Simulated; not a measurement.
The cell whose phonons are given is a generated cell of Nb: the first start was made by placing the elements on the sites of a structure type, and the end was not matched to a known phase here, so it may be hypothetical. Known forms of Nb include space group No. 229.

Phonons of a relaxed structure of Nb by density-functional perturbation theory (low response-accuracy setting, no LO–TO term) at Γ and zone-boundary points with q components 0 or ½ of the primitive reciprocal vectors. Calculation: PBEsol (plane waves to 420 eV, PAW, scalar-relativistic). Γ-centred k-mesh 10×6×18, Fermi–Dirac smearing 0.05 eV. The values are rounded to 5 cm⁻¹; in metals and narrow-gap cells they move by 10 % and more with mesh and smearing.

```yaml
crystal:
  lattice:
    - [4.69777, 0.00000, 0.00000]
    - [0.00000, 8.25270, 0.00000]
    - [0.00000, 0.00000, 2.73635]
  atoms:
    - { symbol: Nb, position: [0.50000, 0.50000, 0.01340] }
    - { symbol: Nb, position: [0.00000, 0.00000, 0.98660] }
    - { symbol: Nb, position: [0.00000, 0.67105, 0.64317] }
    - { symbol: Nb, position: [0.50000, 0.17105, 0.35683] }
    - { symbol: Nb, position: [0.50000, 0.82895, 0.35683] }
    - { symbol: Nb, position: [0.00000, 0.32895, 0.64317] }
```

Space group Pmmn (No. 59).

Question: Are there soft modes? Where, and how strong?

Answer: It is dynamically unstable: imaginary modes at Γ (50i cm⁻¹), Y (0, ½, 0) (40i cm⁻¹).

Question: Give the phonon wavenumbers.

Answer: 
```tsv
q	wavenumbers (cm⁻¹; i marks imaginary)
Γ	50i, 0 (×3), 85 (×4), 130 (×2), 165, 170, 180, 185 (×3), 215 (×2)
X (½, 0, 0)	60 (×2), 90 (×4), 115 (×2), 125 (×2), 140 (×2), 155 (×2), 200 (×2), 205 (×2)
Y (0, ½, 0)	40i (×2), 40 (×2), 85 (×2), 100 (×2), 130 (×2), 140 (×2), 175 (×2), 205 (×2), 215 (×2)
S (½, ½, 0)	60 (×2), 85 (×4), 100 (×2), 110 (×2), 155 (×2), 170 (×2), 175 (×2), 215 (×2)
```

Question: The atoms are displaced along the most unstable mode at Γ (largest move 0.15 Å) and cell and atoms are relaxed. What results?

Answer: The pattern moves Nb by 1.00 (largest amplitude of each element, relative to the largest of all) and lowers the symmetry to Pmn2₁ (No. 31) in a cell of 6 atoms. On relaxation it does not go back: it reaches Pnnm (No. 58), 0.01 eV/atom below the parent; volume -0.2 %.

Nb is taken in the orthorhombic space group Pnnm (No. 58), Pearson symbol oP6. Lattice parameters: a = 2.7472 Å, b = 8.2226 Å, c = 4.6851 Å, α = β = γ = 90.00°. Nb1 on 4g sees 5 Nb at 2.747–2.819 Å and 6 Nb at 2.981–3.135 Å and 3 Nb at 3.354–3.486 Å. Nb2 on 2b has 8 Nb at 2.747–2.819 Å and 6 Nb at 3.354–3.486 Å. (Neighbours: up to the widest gap in distance over summed covalent radii, below 1.35, at either atom.)

Question: The atoms are displaced along the most unstable mode at Y (0, ½, 0) (one member of a degenerate set) (largest move 0.15 Å) and cell and atoms are relaxed. What results?

Answer: The pattern moves Nb by 1.00 (largest amplitude of each element, relative to the largest of all) and lowers the symmetry to Pm (No. 6) in a cell of 12 atoms. On relaxation it ends in P2₁/m (No. 11), which differs from the parent in cell or symmetry but not in energy within the accuracy of the k-meshes; volume -0.2 %.

Nb is taken in the monoclinic space group P2₁/m (No. 11), Pearson symbol mP12. Conventional cell: a = 2.7476 Å, b = 4.7308 Å, c = 16.2967 Å, α = γ = 90.00°, β = 90.58°. Nb1 on 2e is coordinated by 11 Nb at 2.748–3.149 Å and 3 Nb at 3.351–3.509 Å. Nb2 on 2e is surrounded by 6 Nb at 2.748–2.865 Å and 7 Nb at 3.056–3.340 Å and 1 Nb at 3.508 Å. Nb3 on 2e sees 8 Nb at 2.748–2.848 Å and 6 Nb at 3.341–3.508 Å. Nb4 on 2e is surrounded by 11 Nb at 2.748–3.149 Å and 2 Nb at 3.341 Å and 1 Nb at 3.510 Å. Nb5 on 2e sees 6 Nb at 2.748–2.857 Å and 4 Nb at 3.014–3.074 Å and 4 Nb at 3.406–3.509 Å. Nb6 on 2e has 8 Nb at 2.748–2.865 Å and 5 Nb at 3.181–3.340 Å and 1 Nb at 3.510 Å. (Neighbours: up to the widest gap in distance over summed covalent radii, below 1.35, at either atom.)

No spin polarisation in the result.
